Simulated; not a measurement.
PI2 (P-1), relaxed with LDA (plane waves, PAW): a = 4.2079 Å, b = 6.7966 Å, c = 7.1215 Å, α = 80.84°, β = 75.12°, γ = 81.48°.

| Quantity | Value |
|---|---|
| gap (eV) | 1.32 |
| ΔH_f (eV/atom) | -0.02 |
| electron conductivity mass (mₑ) | 0.83 |

Task: The same phase is relaxed and computed with r²SCAN+D4 in the same code. What are the cell and these values now?

Result: a = 4.5266 Å, b = 7.1697 Å, c = 7.4099 Å, α = 80.73°, β = 74.05°, γ = 81.36°.

- gap (eV) = 1.88
- ΔH_f (eV/atom) = -0.07
- electron conductivity mass (mₑ) = 0.98

Standing as an ambient phase not checked: PI2, P-1 (P on 2i, I on 2i, I on 2i). Weakly bound layers, chains or molecules computed without a dispersion correction, so cells and soft constants are ill determined: PI2, P-1 (P on 2i, I on 2i, I on 2i) with LDA. All cells were relaxed under the symmetry of their starts (and spin orders); stability against distortions was not tested throughout. Scalar-relativistic: spin–orbit coupling is off unless named, which matters more the heavier the elements.

Potentials: the later of the program's two PAW sets.

The program is a plane-wave DFT code.

Formation energies count from the lowest solids of the elements computed at the same level, not from gases.
